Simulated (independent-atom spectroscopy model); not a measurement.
Data sheet for Dy₂Ni₇ from an independent-atom model

Density 10.111 g/cm³ (from a DFT-relaxed cell); formula mass 736 g/mol; mass fractions Dy 44.2 %, Ni 55.8 %.

**Electron mean free paths.** Calculated: TPP-2M for λ, Dirac partial waves of free atoms for elastic scattering, and the effective attenuation length L = λ(1 − 0.738 ω), ω being the single-scattering albedo. The TPP-2M gap parameter is set to 0, which shortens the paths if the solid is an insulator. Both formulas are extrapolated above 2 keV.

TPP-2M valence count per formula unit: 88; free-electron plasmon energy 31.7 eV.

```
energy (eV)  inelastic λ (nm)  elastic (nm)  transport (nm)  albedo  attenuation length (nm)
        100             0.412         0.251           0.744   0.357                    0.304
        300             0.652         0.376            1.08   0.375                    0.471
        555             0.965         0.512            1.81   0.348                    0.717
        700              1.13         0.577            2.27   0.333                    0.856
       1050              1.52         0.714            3.60   0.298                     1.19
       1400              1.89         0.834            5.12   0.270                     1.52
       2000              2.50          1.02            8.11   0.235                     2.06
       8000              7.71          2.38            60.2   0.114                     7.06
```

**Photon attenuation.** Computed as the mass-weighted sum of elemental attenuation coefficients from the Elam tables.

| hν (keV) | μ/ρ (cm²/g) | half-value layer (mm) | photo (%) | coherent (%) | incoherent (%) |
| --- | --- | --- | --- | --- | --- |
| 3.71 | 593.1 | 0.00116 | 99.1 | 0.9 | 0.0 |
| 14.6 | 90.70 | 0.00756 | 98.1 | 1.8 | 0.1 |
| 15 | 84.43 | 0.00812 | 98.1 | 1.8 | 0.1 |
| 22.5 | 28.33 | 0.0242 | 96.3 | 3.3 | 0.4 |
| 40 | 5.916 | 0.116 | 91.1 | 6.9 | 2.0 |
| 100 | 1.732 | 0.396 | 87.8 | 5.2 | 6.9 |
| 140.5 | 0.7539 | 0.909 | 78.4 | 6.6 | 15.1 |
| 150 | 0.6482 | 1.06 | 75.9 | 6.8 | 17.3 |
| 356 | 0.1422 | 4.82 | 32.4 | 6.2 | 61.4 |
| 661.7 | 0.08090 | 8.47 | 12.3 | 3.3 | 84.4 |

**Electron-excited X-ray lines.** Calculated thin-foil intensities (RBEB ionisation, xraylib yields and rates) for an ideal detector. Only a fixed set of main lines is modelled (Kα, Kβ; from Sc Lℓ, Lη, Lα, Lβ1-4,6,15, Lγ1-3; from Gd Mα and Mβ, which are rough), and Siegbahn partners within 80 eV are merged at their weighted mean. Lines under 0.5 % are left out.

Conditions: 200 keV beam, spectrum up to 20 keV.

| energy (keV) | assignment | relative intensity |
| --- | --- | --- |
| 0.743 | Ni Lℓ | 6.9 |
| 0.760 | Ni Lη | 1.8 |
| 0.851 | Ni Lα1,2 | 93.4 |
| 0.868 | Ni Lβ1 | 25.7 |
| 0.940 | Ni Lβ3,4 | 5.0 |
| 1.291 | Dy Mα1,2 | 19.5 |
| 1.328 | Dy Mβ | 7.4 |
| 5.743 | Dy Lℓ | 1.2 |
| 6.491 | Dy Lα1,2 | 28.3 |
| 7.204 | Dy Lβ4 | 2.4 |
| 7.248 | Dy Lβ1 | 12.5 |
| 7.370 | Dy Lβ3 | 3.3 |
| 7.472 | Ni Kα1,2 | 100.0 |
| 7.636 | Dy Lβ2,15 | 4.8 |
| 8.265 | Ni Kβ1,3 | 13.6 |
| 8.426 | Dy Lγ1 | 2.2 |
| 8.737 | Dy Lγ2,3 | 1.4 |
